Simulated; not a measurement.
Cd2TeS as one 4-atom ordering (P-4m2) on the zincblende lattice at its r2SCAN geometry. One r2SCAN run serves as the base. The settings are then varied one at a time, some on purpose to values that make no sense. Doubtful ones may also carry a cap on iterations. All numbers are computed, and spin polarisation is off unless an edit sets a moment.

Base input:
```yaml
crystal:
  lattice:
    - [4.4080207386, 0.0, 0.0]
    - [0.0, 4.4080207386, 0.0]
    - [0.0, 0.0, 6.1822293693]
  atoms:
    - { symbol: S, position: [0.0, 0.0, 0.0] }
    - { symbol: Cd, position: [0.0, 0.5, 0.7800194775] }
    - { symbol: Te, position: [0.5, 0.5, 0.5] }
    - { symbol: Cd, position: [0.5, 0.0, 0.2199805225] }
kpoints:
  mp_grid: { grid: [4, 4, 4] }
hamiltonian:
  xc: r2scan
scf:
  occupations: { method: fixed }
  n_extra_bands: 5
output:
  forces: true
  stress: true
  eigenvalues: true
```

Base results:
```
Basis set: ecut = 500 eV, 3003 PW (Γ)
Symmetry: 8 space group operations
Space group: P-4m2 (ITA 115)
k-points: 18 of 64 (time reversal used)
SCF converged after 7 iterations
Free energy (F): -24439.562992 eV
Fermi energy:    6.833817 eV
--- Stress (GPa, compression-positive) ---
        0.112865       0.000000       0.000000
        0.000000       0.112865       0.000000
        0.000000       0.000000      -0.072722
  P = ⅓ Tr σ = 0.0510 GPa (0.510 kbar)
--- Band table (eV; the first three rows and the last of 18) ---
  k-point 0: bands = […, 2.6577, 4.6316, 4.6316, 6.5935, 6.8338, 6.8338, 7.7568, 10.2608, 10.3584, 12.6928, …]
  k-point 1: bands = […, 3.1240, 4.7853, 4.7853, 5.5498, 6.5769, 6.5769, 8.8932, 10.4677, 10.5234, 11.9924, …]
  k-point 2: bands = […, 4.0034, 4.4390, 4.9873, 4.9873, 6.2796, 6.2796, 10.1112, 10.2389, 11.0459, 11.2342, …]
  k-point 17: bands = […, 2.6753, 2.6753, 4.3132, 4.4814, 4.4814, 4.6521, 11.5583, 11.5583, 11.7063, 12.2616, …]
```
The gap over this mesh is 0.923 eV.

Run as `dft run input.yaml --threads 4 --pin off --max-ram 3686MiB --backend cpu --events-out ev --progress --plain --runs-dir out`.

One of the further runs printed
```
SCF converged after 7 iterations
Free energy (F): -24439.585283 eV
Fermi energy:    6.827854 eV
--- Stress (GPa, compression-positive) ---
        0.025529       0.000000       0.000000
        0.000000       0.025529       0.000000
        0.000000       0.000000      -0.038637
  P = ⅓ Tr σ = 0.0041 GPa (0.041 kbar)
```

**Question.** Which setting had been changed?
A. basis.ecutwfc: 120
B. kpoints.mp_grid.grid: [5, 5, 5]
C. scf.mixing.preconditioner: resta
D. basis.ecutwfc: 500

**Answer.** B. The free energy moves by -5.6 meV an atom, the mean stress by -0.05 GPa and the gap on the mesh by +0.004 eV (to 0.927). The difference shows how far the base mesh is converged.

**Question.** Predict the outcome of this edit.
```yaml
kpoints:
  mp_grid: { grid: [8, 8, 1] }
```

**Answer.** The free energy moves by -3.8 meV an atom, the mean stress by +0.02 GPa (single components by up to 2.1) and the gap on the mesh by -0.019 eV (to 0.904). The mesh is too coarse.
Lines that differ from the base's log, and the results:
```
k-points: 15 of 64
SCF converged after 7 iterations
Free energy (F): -24439.578088 eV
Fermi energy:    6.838174 eV
--- Forces (eV/Å), atoms counted from 1 ---
  atom   1  S       0.00000      0.00000      0.00000
  atom   2  Cd      0.00000      0.00000    -0.11757
  atom   3  Te      0.00000      0.00000      0.00000
  atom   4  Cd      0.00000      0.00000      0.11757
--- Stress (GPa, compression-positive) ---
       -0.910804       0.000000       0.000000
        0.000000      -0.910804       0.000000
        0.000000       0.000000       2.039941
  P = ⅓ Tr σ = 0.0728 GPa (0.728 kbar)
```

**Question.** Predict the outcome of this edit.
```yaml
hamiltonian:
  xc: pbesol
```

**Answer.** The cutoff follows the functional, from 500 to 420 eV. The mean stress moves by -1.37 GPa and the gap on the mesh by -0.547 eV (to 0.376). It's another functional on the same cell, so totals aren't comparable.
```
Basis set: ecut = 420 eV, 2389 PW (Γ)
SCF converged after 7 iterations
Free energy (F): -24156.361029 eV
Fermi energy:    6.957048 eV
--- Forces (eV/Å), atoms counted from 1 ---
  atom   1  S       0.00000      0.00000      0.00000
  atom   2  Cd      0.00000      0.00000    -0.02628
  atom   3  Te      0.00000      0.00000      0.00000
  atom   4  Cd      0.00000      0.00000      0.02628
--- Stress (GPa, compression-positive) ---
       -1.265090       0.000000       0.000000
        0.000000      -1.265090       0.000000
        0.000000       0.000000      -1.418883
  P = ⅓ Tr σ = -1.3164 GPa (-13.164 kbar)
```

Spin-orbit coupling is left out, which matters wherever the heavy atoms make up the band edges.

Run times: 4 timed runs behind this (inputs of 4 atoms) needed 1.8 to 5.2 s of wall time each, on 4 threads (processor not recorded). For example: r2SCAN single point, 4.8 s. The program was a development build.
